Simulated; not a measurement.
Input:

Input:
```yaml
crystal:
  lattice:
    - [-1.6236010429, 1.6236010429, 1.6236010429]
    - [1.6236010429, -1.6236010429, 1.6236010429]
    - [1.6236010429, 1.6236010429, -1.6236010429]
  atoms:
    - { symbol: Nb, position: [0.0, 0.0, 0.0] }
kpoints:
  mp_grid: { grid: [18, 18, 18] }
basis: { xc_grid: 2 }
hamiltonian:
  xc: lda
  pseudopotentials: { paw: { folder: ./paw }, kind: paw }
scf:
  occupations: { method: gaussian, width: 0.1 }
relax:
  f_tol: 0.01
  max_steps: 60
  cell: { stress_tol: 0.015 }
output: { eigenvalues: true }
```

Output (shortened):

```
Pseudopotential: Nb, paw, valence charge 13
Functional definition: SPW92
Crystal: 1 atoms, lattice volume = 17.120 Å³
Basis set: ecut = 420 eV, 321 PW (Γ), exchange–correlation on 40×40×40 points (8 copies of the dense FFT grid, shifted against one another)
Bands: 11, of which v1, the nominal top of the filled ones, is band 7 counted from 1 (6 counted from 0)
Symmetry: 48 space group operations
Space group: Im-3m (ITA 229), of the structure as read, at distance tolerance 2.6e-5 Å
k-points: 195 of 5832
SCF iter   1: F=—  HF=-4443.098144 eV  |F-HF|=—  |Δ(HF+E_count)|=         —  Δρ=7.99e-2  dr2=1.13e0  ethr=3.10e-3  ⟨swp⟩=5.0  Hψ=11601  notcnv=0
preconditioner: auto → none
SCF iter   2: F=—  HF=-4442.640479 eV  |F-HF|=—  |Δ(HF+E_count)|=   4.58e-1  Δρ=2.65e-2  dr2=4.92e-2  ethr=3.10e-3  ⟨swp⟩=2.6  Hψ=5579  notcnv=0  defer=62
SCF iter   3: F=—  HF=-4442.627298 eV  |F-HF|=—  |Δ(HF+E_count)|=   1.32e-2  Δρ=9.28e-3  dr2=5.18e-3  ethr=3.78e-4  ⟨swp⟩=1.0  Hψ=2084  notcnv=0  defer=62
SCF iter   4: F=—  HF=-4442.626170 eV  |F-HF|=—  |Δ(HF+E_count)|=   1.13e-3  Δρ=3.64e-4  dr2=8.30e-6  ethr=3.99e-5  ⟨swp⟩=1.9  Hψ=3040  notcnv=0  defer=62
SCF iter   5: F=—  HF=-4442.626172 eV  |F-HF|=—  |Δ(HF+E_count)|=   2.09e-6  Δρ=1.62e-5  dr2=1.50e-8  ethr=7.69e-10  ⟨swp⟩=5.6  Hψ=11796  notcnv=0
SCF iter   6: F=-4442.626172 eV  HF=-4442.626172 eV  |F-HF|=4.55e-12  |Δ(HF+E_count)|=   1.15e-8  Δρ=1.83e-6  dr2=2.09e-10  ethr=1.15e-10  ⟨swp⟩=2.0  Hψ=6268  notcnv=0
SCF 1 converged in 6 iterations: F = -4442.626172 eV  dr2 = 2.09e-10
relax step   1: F+E_penalty+E_count = -4442.62617206 eV  Δ(F+E_penalty+E_count) = +0.000e0 eV  max|allowed force component| = 0.000e0 eV/Å  Δτ_max = 0.0000 Å  P = +0.068 GPa  Ω = 17.120 Å³  (6 SCF iters, dr2 threshold 1.00e-7 eV, accepted)
Crystal: 1 atoms, lattice volume = 17.139 Å³
iter 1 solved again at ethr=1.21e-9 eV; its pass at ethr=3.10e-3 eV (dr2=1.57e-7 eV) is discarded
SCF iter   1: F=—  HF=-4442.626167 eV  |F-HF|=—  |Δ(HF+E_count)|=         —  Δρ=4.53e-5  dr2=1.62e-7  ethr=1.21e-9  ⟨swp⟩=2.0  Hψ=14592  notcnv=0
preconditioner: auto → none
SCF iter   2: F=—  HF=-4442.626167 eV  |F-HF|=—  |Δ(HF+E_count)|=   5.33e-9  Δρ=1.79e-5  dr2=1.86e-8  ethr=1.21e-9  ⟨swp⟩=2.9  Hψ=3344  notcnv=0
SCF iter   3: F=-4442.626167 eV  HF=-4442.626167 eV  |F-HF|=4.06e-10  |Δ(HF+E_count)|=   1.15e-8  Δρ=4.31e-6  dr2=1.20e-9  ethr=8.89e-11  ⟨swp⟩=3.1  Hψ=5485  notcnv=0
SCF 2 converged in 3 iterations: F = -4442.626167 eV  dr2 = 1.20e-9
relax step   2: F+E_penalty+E_count = -4442.62616704 eV  Δ(F+E_penalty+E_count) = +5.022e-6 eV  max|allowed force component| = 0.000e0 eV/Å  Δτ_max = 0.0000 Å  P = -0.139 GPa  Ω = 17.139 Å³  energy of the carried Pulay correction = -8.587e-7 eV  (3 SCF iters, …
Crystal: 1 atoms, lattice volume = 17.126 Å³
iter 1 solved again at ethr=4.41e-10 eV; its pass at ethr=3.10e-3 eV (dr2=5.73e-8 eV) is discarded
SCF iter   1: F=—  HF=-4442.626173 eV  |F-HF|=—  |Δ(HF+E_count)|=         —  Δρ=2.68e-5  dr2=5.89e-8  ethr=4.41e-10  ⟨swp⟩=2.0  Hψ=14588  notcnv=0
preconditioner: auto → none
SCF iter   2: F=—  HF=-4442.626173 eV  |F-HF|=—  |Δ(HF+E_count)|=  2.55e-11  Δρ=1.03e-5  dr2=6.27e-9  ethr=4.41e-10  ⟨swp⟩=2.9  Hψ=3371  notcnv=0
SCF iter   3: F=—  HF=-4442.626173 eV  |F-HF|=—  |Δ(HF+E_count)|=   3.81e-9  Δρ=2.58e-6  dr2=4.25e-10  ethr=4.82e-11  ⟨swp⟩=1.0  Hψ=2145  notcnv=0
SCF iter   4: F=—  HF=-4442.626173 eV  |F-HF|=—  |Δ(HF+E_count)|=  2.16e-10  Δρ=1.75e-7  dr2=1.23e-12  ethr=3.27e-12  ⟨swp⟩=2.0  Hψ=3376  notcnv=0
SCF iter   5: F=-4442.626173 eV  HF=-4442.626173 eV  |F-HF|=1.82e-12  |Δ(HF+E_count)|=  2.73e-12  Δρ=2.05e-8  dr2=2.01e-14  ethr=1.00e-12  ⟨swp⟩=4.0  Hψ=6735  notcnv=0
SCF 3 converged in 5 iterations: F = -4442.626173 eV  dr2 = 2.01e-14
relax step   3: F+E_penalty+E_count = -4442.62617309 eV  Δ(F+E_penalty+E_count) = -1.036e-6 eV  max|allowed force component| = 0.000e0 eV/Å  Δτ_max = 0.0000 Å  P =  0.000 GPa  Ω = 17.126 Å³  energy of the carried Pulay correction = -2.826e-7 eV  (5 SCF iters, accepted)
Crystal: 1 atoms, lattice volume = 17.126 Å³
iter 1 solved again at ethr=2.43e-8 eV; its pass at ethr=3.10e-3 eV (dr2=3.16e-6 eV) is discarded
SCF iter   1: F=—  HF=-4442.626173 eV  |F-HF|=—  |Δ(HF+E_count)|=         —  Δρ=9.48e-8  dr2=6.97e-13  ethr=2.43e-8  ⟨swp⟩=3.0  Hψ=18493  notcnv=0
preconditioner: auto → none
SCF iter   2: F=—  HF=-4442.626173 eV  |F-HF|=—  |Δ(HF+E_count)|=   1.18e-7  Δρ=9.24e-8  dr2=3.94e-13  ethr=1.00e-12  ⟨swp⟩=7.5  Hψ=11387  notcnv=0
SCF iter   3: F=-4442.626173 eV  HF=-4442.626173 eV  |F-HF|=9.09e-13  |Δ(HF+E_count)|=    0.00e0  Δρ=6.71e-8  dr2=1.27e-13  ethr=1.00e-12  ⟨swp⟩=3.0  Hψ=6717  notcnv=0
SCF 4 converged in 3 iterations: F = -4442.626173 eV  dr2 = 1.27e-13
relax step   4: F+E_penalty+E_count = -4442.62617327 eV  Δ(F+E_penalty+E_count) = -1.739e-7 eV  max|allowed force component| = 0.000e0 eV/Å  Δτ_max = 0.0000 Å  P =  0.000 GPa  Ω = 17.126 Å³  stress off target by 1.11e-5 GPa  SCF on the basis re-selected at …
basis re-selected at this cell: Δ(F+E_penalty+E_count) = -1.739e-7 eV, ΔP = +0.000 GPa vs the last step
SCF converged after 3 iterations
Stability not checked: this state was not tested for a lower state beside it, because too few of the mixer's solves of this state at the end of the SCF gave a …
Free energy (F): -4442.626173 eV
Harris-Foulkes:  -4442.626173 eV  (|F-HF|=9.09e-13)
Internal energy: -4442.618522 eV  (E = F + TS)
E sigma→0 (E₀):  -4442.622348 eV
Entropy (-TS):   -0.007651 eV (-7.651 meV/atom)
Fermi energy:    18.576246 eV
--- Per-component energies (eV) ---
  E_band       = -56.029305
  E_kinetic    = 375.833689
  E_local      = -622.454883  (includes V_loc(G=0)·N_el)
  E_nonlocal   = 99.766035
  E_hartree    = 206.813481
  E_xc         = -165.481738
  E_vxc        = -201.362345  (∫ρ·V_xc dr)
  E_paw        = -2974.016258  (= ΣΔE_a)
  E_vpaw       = -121.438798  (= ΣTr[D̂ρ^β])
  E_aug_tail   = 0.000040  (compensation charges beyond the density's cutoff)
  E_ewald      = -1363.504582
  E_core_change = 0.425694  (= ΣΔE_core)
  E_smearing   = -0.007651  (= −TS)
  E_closure    =  0.000000  (closes the sum)
  Σ components = -4442.626173   (vs F -4442.626173, Δ=0.00e0)
  [band-id]    e_kinetic+e_local+e_nonlocal+2·e_hartree+e_vxc+e_vpaw+e_augmentation_tail = -56.029299   (vs E_band -56.029305, Δ=6.08e-6)
--- Forces (eV/Å), atoms counted from 1 ---
  atom   1  Nb     0.00000000     0.00000000     0.00000000
  max |Σ_I F_I| component: 0.0 eV/Å
--- Stress (GPa, compression-positive) ---
       -0.000011       0.000000       0.000000
        0.000000      -0.000011       0.000000
        0.000000       0.000000      -0.000011
  P = ⅓ Tr σ =  0.0000 GPa ( 0.000 kbar)
--- Band table (eV; the first three rows and the last of 195) ---
  k-point 0: bands = ["-35.5804", "-10.8122", "-10.8122", "-10.8122", "12.5779", "18.9016", "18.9016", "18.9016", "21.9750", "21.9750", "32.8761"]
  k-point 1: bands = ["-35.5715", "-10.8648", "-10.8280", "-10.8127", "12.7141", "18.8163", "18.8828", "19.0329", "21.8386", "21.9745", "32.9920"]
  k-point 2: bands = ["-35.5457", "-11.0146", "-10.8732", "-10.8141", "13.1023", "18.5810", "18.8023", "19.4215", "21.5499", "21.9804", "33.2832"]
  k-point 194: bands = ["-35.0641", "-11.9000", "-11.9000", "-11.9000", "14.5408", "14.5408", "24.5525", "24.5525", "24.5525", "28.0742", "28.0742"]
--- Relaxed structure (3 steps of the walk, 2 accepted, 1 SCFs on fresh bases) ---
  F+E_penalty+E_count = -4442.62617327 eV   max|allowed force component| = 0.000e0 eV/Å   (the final SCF, on the basis selected at the relaxed cell)
  cell:  # Å, volume = 17.1260 Å³
    - [-1.6237973453758419, 1.6237973453758419, 1.6237973453758419]
    - [1.6237973453758419, -1.6237973453758419, 1.6237973453758419]
    - [1.6237973453758419, 1.6237973453758419, -1.6237973453758419]
  atoms:
    - { symbol: Nb, position: [0.0, 0.0, 0.0] }
```

Cost: about 8 core-seconds (a rough figure) on shared cores.

The cell was relaxed with LDA under the symmetry of its start. No spin polarisation was allowed. Scalar-relativistic: spin–orbit coupling is off unless named, which matters more the heavier the elements.

Potentials: the earlier of the program's two PAW sets. The files were generated under PBE; for other functionals the program regenerates the frozen cores, and for LDA and PBEsol the local potential too.

The program is a plane-wave DFT code.
